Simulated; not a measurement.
Input:

Input:
```yaml
crystal:
  lattice:
    - [2.2177692627, 0.0, 0.0]
    - [-1.1088846313, 1.9206445212, 0.0]
    - [0.0, 0.0, 26.0]
  periodic: [true, true, false]
  atoms:
    - { symbol: Be, position: [0.0, 0.0, 0.5] }
kpoints:
  mp_grid: { grid: [36, 36, 1] }
hamiltonian:
  xc: r2scan
  dispersion: d4
  pseudopotentials: { kind: paw }
scf:
  occupations: { method: gaussian, width: 0.1 }
relax:
  f_tol: 0.005
  max_steps: 150
output:
  eigenvalues: true
  stress: true
  write_potential: true
  volumetric_format: []
```

Output (shortened):

```
WARN output.stress: scf.convergence.dr2_threshold = 1e-7 eV (the SCF's general default) is looser than the 1e-10 eV advised for a printed stress (1e-10 eV for …
Pseudopotential: Be, paw, valence charge 2
Functional definition: r2SCAN
Crystal: 1 atoms, lattice volume = 110.748 Å³
Basis set: ecut = 500 eV, 2729 PW (Γ), exchange–correlation on 72×72×768 points (64 copies of the dense FFT grid, shifted against one another)
Bands: 5, of which v1, the nominal top of the filled ones, is band 1 counted from 1 (0 counted from 0)
Symmetry: 24 space group operations
Space group: P6/mmm (ITA 191), of the structure as read, at distance tolerance 4.8e-5 Å
k-points: 127 of 1296
SCF iter   1: F=—  HF=-92.468376 eV  |F-HF|=—  |Δ(HF+E_count)|=         —  Δρ=1.35e-3  dr2=2.75e-3  dr2_τ=1.67e-2  ethr=1.77e-3  ⟨swp⟩=7.8  Hψ=9294  notcnv=0
preconditioner: auto → LDOS
SCF iter   2: F=—  HF=-92.487914 eV  |F-HF|=—  |Δ(HF+E_count)|=   1.95e-2  Δρ=4.49e-4  dr2=3.96e-4  dr2_τ=1.19e-6  ethr=1.37e-4  ⟨swp⟩=3.3  Hψ=2476  notcnv=0
SCF iter   3: F=—  HF=-92.488454 eV  |F-HF|=—  |Δ(HF+E_count)|=   5.40e-4  Δρ=8.14e-5  dr2=9.76e-6  dr2_τ=2.10e-7  ethr=1.98e-5  ⟨swp⟩=2.2  Hψ=1225  notcnv=0
SCF iter   4: F=—  HF=-92.488474 eV  |F-HF|=—  |Δ(HF+E_count)|=   2.06e-5  Δρ=1.44e-5  dr2=1.08e-6  dr2_τ=2.22e-9  ethr=4.88e-7  ⟨swp⟩=2.4  Hψ=966  notcnv=0
iter 5 did not close the SCF: its close was put off for the readings that it lacked (scf_convergence_deferred on its scf_iter line)
SCF iter   5: F=-92.488475 eV  HF=-92.488475 eV  |F-HF|=6.57e-8  |Δ(HF+E_count)|=   3.85e-7  Δρ=4.23e-6  dr2=1.48e-8  dr2_τ=1.58e-10  ethr=5.40e-8  ⟨swp⟩=2.0  Hψ=887  notcnv=0
SCF iter   6: F=-92.488475 eV  HF=-92.488475 eV  |F-HF|=7.78e-10  |Δ(HF+E_count)|=   7.21e-8  Δρ=3.35e-7  dr2=2.62e-10  dr2_τ=1.71e-12  ethr=7.41e-10  ⟨swp⟩=10.5  Hψ=5976  notcnv=0
SCF 1 converged in 6 iterations: F = -92.488475 eV  dr2 = 2.62e-10
relax step   1: F+E_penalty+E_count = -92.48847459 eV  Δ(F+E_penalty+E_count) = +0.000e0 eV  max|allowed force component| = 0.000e0 eV/Å  Δτ_max = 0.0000 Å  (6 SCF iters, accepted)
Crystal: 1 atoms, lattice volume = 110.748 Å³
iter 1 solved again at ethr=1.31e-11 eV; its pass at ethr=3.10e-3 eV (dr2=2.62e-10 eV) is discarded
SCF iter   1: F=—  HF=-92.488475 eV  |F-HF|=—  |Δ(HF+E_count)|=         —  Δρ=3.35e-7  dr2=2.62e-10  dr2_τ=1.71e-12  ethr=1.31e-11  ⟨swp⟩=1.0  Hψ=8706  notcnv=0
preconditioner: auto → LDOS
SCF iter   2: F=-92.488475 eV  HF=-92.488475 eV  |F-HF|=2.32e-10  |Δ(HF+E_count)|=  6.27e-10  Δρ=1.04e-7  dr2=3.47e-11  dr2_τ=2.14e-13  ethr=1.31e-11  ⟨swp⟩=9.0  Hψ=3509  notcnv=0
SCF 2 converged in 2 iterations: F = -92.488475 eV  dr2 = 3.47e-11
WARN: The input density's exchange-correlation potential varies sharply where the density is thin …
SCF converged after 2 iterations
Free energy (F): -92.488475 eV
Harris-Foulkes:  -92.488475 eV  (|F-HF|=2.32e-10)
Internal energy: -92.486052 eV  (E = F + TS)
E sigma→0 (E₀):  -92.487263 eV
Entropy (-TS):   -0.002422 eV (-2.422 meV/atom)
Fermi energy:    -4.675747 eV
--- Per-component energies (eV) ---
  E_band       = -15.173909
  E_kinetic    = 17.433226
  E_local      = -498.762764  (includes V_loc(G=0)·N_el)
  E_nonlocal   = 4.604112
  E_hartree    = 240.910887
  E_xc         = -17.156886
  E_vxc        = -19.754763  (∫ρ·V_xc dr)
  E_paw        = -60.906508  (= ΣΔE_a)
  E_vpaw       = -1.306639  (= ΣTr[D̂ρ^β])
  E_aug_tail   =  0.000000  (compensation charges beyond the density's cutoff)
  E_vtau       = 0.791065  (kinetic-family band-sum trace: ∫τ·v_τ [+ j·A + Jᵃ·Aᵃ] dr)
  E_ewald      = 221.414525
  E_disp       = -0.010617  (pairwise vdW)
  E_core_change = -0.012027  (= ΣΔE_core)
  E_smearing   = -0.002422  (= −TS)
  E_closure    = 0.000000  (closes the sum)
  Σ components = -92.488475   (vs F -92.488475, Δ=0.00e0)
  [band-id]    e_kinetic+e_local+e_nonlocal+2·e_hartree+e_vxc+e_vpaw+e_augmentation_tail+e_vtau = -15.173988   (vs E_band -15.173909, Δ=-7.88e-5)
--- Forces (eV/Å), atoms counted from 1 ---
  atom   1  Be     0.00000000     0.00000000     0.00000000
  max |Σ_I F_I| component: 0.0 eV/Å
--- 2D stress c σ (N/m, compression-positive) ---
       -3.093240       0.000000       0.000000
        0.000000      -3.093240       0.000000
        0.000000       0.000000       0.000000
  P = ½ c Tr σ = -3.0932 N/m
--- Band table (eV; the first three rows and the last of 127) ---
  k-point 0: bands = ["-11.4349", "-5.8591", "-0.5413 (-0.5425°)", "0.0231", "0.5224"]
  k-point 1: bands = ["-11.4107", "-5.8262", "-0.5106 (-0.5118°)", "0.0546", "0.5536"]
  k-point 2: bands = ["-11.3381", "-5.7276", "-0.4186 (-0.4199°)", "0.1491", "0.6471"]
  k-point 126: bands = ["-2.1253", "-2.1253", "5.3341", "5.8555", "9.7876"]
  ° read free of the cell's end (the report's vacuum.weakly_bound_levels)
--- Relaxed structure (1 steps of the walk, 1 accepted, 0 SCFs on fresh bases) ---
  F+E_penalty+E_count = -92.48847459 eV   max|allowed force component| = 0.000e0 eV/Å
  cell:  # Å, volume = 110.7482 Å³
    - [2.2177692626824, -2.8867441709124567e-11, 0.0]
    - [-1.1088846313162, 1.9206445212296759, 0.0]
    - [0.0, 0.0, 26.0]
  atoms:
    - { symbol: Be, position: [0.0, 0.0, 0.49999999999999994] }
```

Cost: about 28 core-seconds (a rough figure) on shared cores.

This run is a variant of the relaxed cell: strain +4 % along x, +4 % along y, atoms relaxed.

The layer was typed in or built on a layer type; whether it exists free-standing was not checked. It is flat by the symmetry kept. The strained cell keeps its size and symmetry.

Potentials: the later of the program's two PAW sets.

The program is a plane-wave DFT code.
